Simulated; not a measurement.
Input file for the program:

Input:
```yaml
crystal:
  lattice:
    - [3.5599998106, 0.0, 0.0]
    - [-1.7799999053, 3.0830502734, 0.0]
    - [0.0, 0.0, 5.82]
  atoms:
    - { symbol: Hf, position: [0.3333333333, 0.6666666667, 0.0] }
    - { symbol: Hf, position: [0.6666666667, 0.3333333333, 0.5] }
    - { symbol: C, position: [0.3333333333, 0.6666666667, 0.375] }
    - { symbol: C, position: [0.6666666667, 0.3333333333, 0.875] }
kpoints:
  mp_grid: { grid: [8, 8, 4] }
hamiltonian:
  xc: r2scan
  pseudopotentials: { paw: { folder: ./paw }, kind: paw }
scf:
  occupations: { method: gaussian, width: 0.05 }
relax:
  f_tol: 0.02
  max_steps: 150
  cell: {}
output: { eigenvalues: true }
```

Output (shortened):

```
Pseudopotential: Hf, paw, valence charge 26
Pseudopotential: C, paw, valence charge 4
Functional definition: r2SCAN
Crystal: 4 atoms, lattice volume = 63.878 Å³
Basis set: ecut = 500 eV, 1653 PW (Γ), exchange–correlation on 108×108×180 points (64 copies of the dense FFT grid, shifted against one another)
Bands: 36, of which v1, the nominal top of the filled ones, is band 30 counted from 1 (29 counted from 0)
Symmetry: 12 space group operations
Space group: P63mc (ITA 186), of the structure as read, at distance tolerance 4.0e-5 Å
k-points: 30 of 256 (time reversal used)
SCF 1 converged in 10 iterations: F = -31973.208720 eV  dr2 = 8.46e-9
relax step   1: F+E_penalty+E_count = -31973.20871963 eV  Δ(F+E_penalty+E_count) = +0.000e0 eV  max|allowed force component| = 4.355e-1 eV/Å  Δτ_max = 0.0000 Å  P = -2.663 GPa  Ω = 63.878 Å³  (10 SCF iters, dr2 threshold 1.00e-7 eV, accepted)
Crystal: 4 atoms, lattice volume = 62.566 Å³
Basis set: ecut = 500 eV, 1605 PW (Γ), exchange–correlation on 108×108×180 points (64 copies of the dense FFT grid, shifted against one another)
SCF 2 converged in 8 iterations: F = -31973.412406 eV  dr2 = 1.07e-7
relax step   2: F+E_penalty+E_count = -31973.41240562 eV  Δ(F+E_penalty+E_count) = -2.037e-1 eV  max|allowed force component| = 4.093e-1 eV/Å  Δτ_max = 0.0467 Å  P = -0.288 GPa  Ω = 62.566 Å³  energy of the carried Pulay correction = +1.559e-4 eV  (8 SCF …
Crystal: 4 atoms, lattice volume = 62.056 Å³
Basis set: ecut = 500 eV, 1567 PW (Γ), exchange–correlation on 108×108×180 points (64 copies of the dense FFT grid, shifted against one another)
SCF 3 converged in 8 iterations: F = -31973.636819 eV  dr2 = 1.11e-7
relax step   3: F+E_penalty+E_count = -31973.63681868 eV  Δ(F+E_penalty+E_count) = -2.244e-1 eV  max|allowed force component| = 6.565e-1 eV/Å  Δτ_max = 0.0611 Å  P = -1.567 GPa  Ω = 62.056 Å³  energy of the carried Pulay correction = +2.174e-4 eV  (8 SCF …
Crystal: 4 atoms, lattice volume = 61.026 Å³
Basis set: ecut = 500 eV, 1555 PW (Γ), exchange–correlation on 108×108×180 points (64 copies of the dense FFT grid, shifted against one another)
SCF 4 converged in 8 iterations: F = -31973.969949 eV  dr2 = 9.52e-8
relax step   4: F+E_penalty+E_count = -31973.96994856 eV  Δ(F+E_penalty+E_count) = -3.331e-1 eV  max|allowed force component| = 4.946e-1 eV/Å  Δτ_max = 0.0890 Å  P = -2.979 GPa  Ω = 61.026 Å³  energy of the carried Pulay correction = +3.430e-4 eV  (8 SCF …
Crystal: 4 atoms, lattice volume = 58.994 Å³
Basis set: ecut = 500 eV, 1475 PW (Γ), exchange–correlation on 108×108×180 points (64 copies of the dense FFT grid, shifted against one another)
SCF 5 converged in 8 iterations: F = -31974.202868 eV  dr2 = 1.61e-7
relax step   5: F+E_penalty+E_count = -31974.20286755 eV  Δ(F+E_penalty+E_count) = -2.329e-1 eV  max|allowed force component| = 3.404e-1 eV/Å  Δτ_max = 0.0830 Å  P = +0.891 GPa  Ω = 58.994 Å³  energy of the carried Pulay correction = +5.971e-4 eV  (8 SCF …
Crystal: 4 atoms, lattice volume = 59.541 Å³
Basis set: ecut = 500 eV, 1487 PW (Γ), exchange–correlation on 108×108×180 points (64 copies of the dense FFT grid, shifted against one another)
the last iteration of the SCF fills more bands at one k-point than at another …
SCF 6 converged in 8 iterations: F = -31974.212105 eV  dr2 = 3.02e-8
relax step   6: F+E_penalty+E_count = -31974.21210455 eV  Δ(F+E_penalty+E_count) = -9.237e-3 eV  max|allowed force component| = 1.758e-2 eV/Å  Δτ_max = 0.0820 Å  P = -0.833 GPa  Ω = 59.541 Å³  energy of the carried Pulay correction = +5.279e-4 eV  (8 SCF …
Crystal: 4 atoms, lattice volume = 58.487 Å³
Basis set: ecut = 500 eV, 1469 PW (Γ), exchange–correlation on 108×108×180 points (64 copies of the dense FFT grid, shifted against one another)
the last iteration of the SCF fills more bands at one k-point than at another …
SCF 7 converged in 8 iterations: F = -31974.205040 eV  dr2 = 1.93e-8
relax step   7: F+E_penalty+E_count = -31974.20504048 eV  Δ(F+E_penalty+E_count) = +7.064e-3 eV  max|allowed force component| = 1.126e-1 eV/Å  Δτ_max = 0.0150 Å  P = +1.706 GPa  Ω = 58.487 Å³  energy of the carried Pulay correction = +6.619e-4 eV  (8 SCF …
Crystal: 4 atoms, lattice volume = 59.169 Å³
the last iteration of the SCF fills more bands at one k-point than at another …
SCF 8 converged in 10 iterations: F = -31974.229116 eV  dr2 = 1.47e-11
relax step   8: F+E_penalty+E_count = -31974.22911568 eV  Δ(F+E_penalty+E_count) = -1.701e-2 eV  max|allowed force component| = 8.380e-2 eV/Å  Δτ_max = 0.0170 Å  P = -0.254 GPa  Ω = 59.169 Å³  energy of the carried Pulay correction = +5.749e-4 eV  (10 SCF iters, accepted)
Crystal: 4 atoms, lattice volume = 59.209 Å³
SCF 9 converged in 6 iterations: F = -31974.222802 eV  dr2 = 4.64e-8
relax step   9: F+E_penalty+E_count = -31974.22280159 eV  Δ(F+E_penalty+E_count) = +6.314e-3 eV  max|allowed force component| = 1.754e-1 eV/Å  Δτ_max = 0.0446 Å  P = -0.080 GPa  Ω = 59.209 Å³  energy of the carried Pulay correction = +5.698e-4 eV  (6 SCF …
Crystal: 4 atoms, lattice volume = 59.040 Å³
the last iteration of the SCF fills more bands at one k-point than at another …
SCF 10 converged in 10 iterations: F = -31974.231700 eV  dr2 = 3.64e-11
relax step  10: F+E_penalty+E_count = -31974.23170038 eV  Δ(F+E_penalty+E_count) = -2.585e-3 eV  max|allowed force component| = 2.603e-2 eV/Å  Δτ_max = 0.0134 Å  P = +0.187 GPa  Ω = 59.040 Å³  energy of the carried Pulay correction = +5.912e-4 eV  (10 SCF iters, accepted)
Crystal: 4 atoms, lattice volume = 59.286 Å³
the last iteration of the SCF fills more bands at one k-point than at another …
SCF 11 converged in 7 iterations: F = -31974.231247 eV  dr2 = 2.02e-8
relax step  11: F+E_penalty+E_count = -31974.23124660 eV  Δ(F+E_penalty+E_count) = +4.538e-4 eV  max|allowed force component| = 3.982e-2 eV/Å  Δτ_max = 0.0084 Å  P = -0.547 GPa  Ω = 59.286 Å³  energy of the carried Pulay correction = +5.601e-4 eV  (7 SCF …
Crystal: 4 atoms, lattice volume = 59.079 Å³
the last iteration of the SCF fills more bands at one k-point than at another …
SCF 12 converged in 9 iterations: F = -31974.231879 eV  dr2 = 2.24e-11
relax step  12: F+E_penalty+E_count = -31974.23187910 eV  Δ(F+E_penalty+E_count) = -1.787e-4 eV  max|allowed force component| = 7.098e-3 eV/Å  Δτ_max = 0.0042 Å  P = +0.095 GPa  Ω = 59.079 Å³  energy of the carried Pulay correction = +5.864e-4 eV  (9 SCF iters, accepted)
Crystal: 4 atoms, lattice volume = 59.126 Å³
the last iteration of the SCF fills more bands at one k-point than at another …
SCF 13 converged in 5 iterations: F = -31974.231899 eV  dr2 = 1.56e-8
relax step  13: F+E_penalty+E_count = -31974.23189855 eV  Δ(F+E_penalty+E_count) = -1.945e-5 eV  max|allowed force component| = 1.450e-3 eV/Å  Δτ_max = 0.0012 Å  P = -0.054 GPa  Ω = 59.126 Å³  energy of the carried Pulay correction = +5.804e-4 eV  (5 SCF …
Crystal: 4 atoms, lattice volume = 59.105 Å³
the last iteration of the SCF fills more bands at one k-point than at another …
SCF 14 converged in 5 iterations: F = -31974.231903 eV  dr2 = 2.88e-9
relax step  14: F+E_penalty+E_count = -31974.23190348 eV  Δ(F+E_penalty+E_count) = -4.928e-6 eV  max|allowed force component| = 9.721e-5 eV/Å  Δτ_max = 0.0001 Å  P = +0.017 GPa  Ω = 59.105 Å³  energy of the carried Pulay correction = +5.831e-4 eV  (5 SCF …
Crystal: 4 atoms, lattice volume = 59.105 Å³
Basis set: ecut = 500 eV, 1475 PW (Γ), exchange–correlation on 120×120×144 points (64 copies of the dense FFT grid, shifted against one another)
the last iteration of the SCF fills more bands at one k-point than at another …
SCF 15 converged in 7 iterations: F = -31974.231721 eV  dr2 = 6.16e-12
relax step  15: F+E_penalty+E_count = -31974.23172150 eV  Δ(F+E_penalty+E_count) = +1.820e-4 eV  max|allowed force component| = 2.592e-4 eV/Å  Δτ_max = 0.0000 Å  P = +0.041 GPa  Ω = 59.105 Å³  stress off target by 5.00e-2 GPa  SCF on the basis re-selected at …
Crystal: 4 atoms, lattice volume = 59.117 Å³
the last iteration of the SCF fills more bands at one k-point than at another …
SCF 16 converged in 4 iterations: F = -31974.231721 eV  dr2 = 3.59e-9
relax step  16: F+E_penalty+E_count = -31974.23172135 eV  Δ(F+E_penalty+E_count) = +1.512e-7 eV  max|allowed force component| = 3.623e-5 eV/Å  Δτ_max = 0.0000 Å  P =  0.000 GPa  Ω = 59.117 Å³  energy of the carried Pulay correction = -1.759e-6 eV  (4 SCF …
Crystal: 4 atoms, lattice volume = 59.117 Å³
the last iteration of the SCF fills more bands at one k-point than at another …
SCF 17 converged in 4 iterations: F = -31974.231725 eV  dr2 = 3.31e-11
relax step  17: F+E_penalty+E_count = -31974.23172499 eV  Δ(F+E_penalty+E_count) = -3.647e-6 eV  max|allowed force component| = 3.272e-5 eV/Å  Δτ_max = 0.0000 Å  P =  0.000 GPa  Ω = 59.117 Å³  stress off target by 7.94e-4 GPa  SCF on the basis re-selected at …
SCF converged after 4 iterations
Stability not checked: this state was not tested for a lower state beside it, because too few of the mixer's solves of this state at the end of the SCF gave a …
Free energy (F): -31974.231725 eV
Harris-Foulkes:  -31974.231725 eV  (|F-HF|=7.28e-12)
Internal energy: -31974.231217 eV  (E = F + TS)
E sigma→0 (E₀):  -31974.231471 eV
Entropy (-TS):   -0.000508 eV (-0.127 meV/atom)
Fermi energy:    15.332500 eV
--- Per-component energies (eV) ---
  E_band       = -103.126105
  E_kinetic    = 987.546412
  E_local      = -13830.396309  (includes V_loc(G=0)·N_el)
  E_nonlocal   = 161.675383
  E_hartree    = 6690.270921
  E_xc         = -597.238040
  E_vxc        = -688.730267  (∫ρ·V_xc dr)
  E_paw        = -15646.850661  (= ΣΔE_a)
  E_vpaw       = -148.066937  (= ΣTr[D̂ρ^β])
  E_aug_tail   = 0.000181  (compensation charges beyond the density's cutoff)
  E_vtau       = 34.303809  (kinetic-family band-sum trace: ∫τ·v_τ [+ j·A + Jᵃ·Aᵃ] dr)
  E_ewald      = -9739.832663
  E_core_change = 0.593560  (= ΣΔE_core)
  E_smearing   = -0.000508  (= −TS)
  E_closure    = 0.000000  (closes the sum)
  Σ components = -31974.231725   (vs F -31974.231725, Δ=0.00e0)
--- Forces (eV/Å), atoms counted from 1 ---
  atom   1  Hf     0.00000000     0.00000000     0.00003148
  atom   2  Hf     0.00000000     0.00000000     0.00003148
  atom   3  C      0.00000000     0.00000000    -0.00003396
  atom   4  C      0.00000000     0.00000000    -0.00003396
  max |Σ_I F_I| component: 4.95e-6 eV/Å
--- Stress (GPa, compression-positive) ---
       -0.000794       0.000000       0.000000
        0.000000      -0.000794       0.000000
        0.000000       0.000000       0.000454
  P = ⅓ Tr σ = -0.0004 GPa (-0.004 kbar)
--- Band table (eV; the first three rows and the last of 30) ---
  k-point 0: bands = ["-47.7974", "-47.7377", "-16.0792", "-15.9011", "-15.9011", "-15.6914", "-15.6914", "-15.4749", "2.7521", "3.5816", "3.8328", "3.8451", "3.8523", "3.8523", "3.8524", "3.8524", "3.8548", "3.8740", "3.8740", "3.8746", "3.8746", "3.9002", …
  k-point 1: bands = ["-47.7887", "-47.7465", "-16.0008", "-15.8704", "-15.8704", "-15.7221", "-15.7221", "-15.5745", "3.1171", "3.5708", "3.8427", "3.8427", "3.8438", "3.8438", "3.8465", "3.8489", "3.8534", "3.8862", "3.8862", "3.8871", "3.8871", "3.8923", …
  k-point 2: bands = ["-47.7676", "-47.7676", "-15.7981", "-15.7981", "-15.7962", "-15.7962", "-15.7962", "-15.7962", "3.4970", "3.4970", "3.8378", "3.8378", "3.8378", "3.8378", "3.8499", "3.8499", "3.8748", "3.8748", "3.8954", "3.8954", "3.8954", "3.8954", …
  k-point 29: bands = ["-47.7637", "-47.7637", "-16.1318", "-16.1318", "-15.8727", "-15.8727", "-15.5523", "-15.5523", "3.7543", "3.7543", "3.8125", "3.8125", "3.8284", "3.8284", "3.8500", "3.8500", "3.8556", "3.8556", "3.8792", "3.8792", "3.9002", "3.9002", …
--- Relaxed structure (15 steps of the walk, 12 accepted, 2 SCFs on fresh bases) ---
  F+E_penalty+E_count = -31974.23172499 eV   max|allowed force component| = 3.272e-5 eV/Å   (the final SCF, on the basis selected at the relaxed cell)
  cell:  # Å, volume = 59.1174 Å³
    - [3.837019074404337, 0.0, 0.0]
    - [-1.9185095372021685, 3.3229559932396096, 0.0]
    - [0.0, 0.0, 4.6365687372660265]
  atoms:
    - { symbol: Hf, position: [0.33333333333333326, 0.6666666666666665, -0.06788736846166923] }
    - { symbol: Hf, position: [0.6666666666666666, 0.33333333333333326, 0.4321126315383308] }
    - { symbol: C, position: [0.33333333333333326, 0.6666666666666665, 0.4428873684616692] }
    - { symbol: C, position: [0.6666666666666666, 0.33333333333333326, 0.9428873684616692] }
```

Cost: around 7 core-minutes (rough) on shared cores.

Space group P6_3mc (No. 186); the cell started as wurtzite and relaxed to nearly flat Hf–C layers. The start of the workflow was typed in or built on a structure type; the Crystallography Open Database copy checked does not list it. It is not the phase usual at ambient conditions (space group No. 225). Symmetry was held in the r²SCAN relaxation; its stability against distortions is not shown here. The run is not spin-polarised. Spin–orbit coupling is left out wherever it is not named.

Potentials: the earlier of the program's two PAW sets. The files were generated under PBE; for other functionals the program regenerates the frozen cores, and for LDA and PBEsol the local potential too.

The program is a plane-wave DFT code.
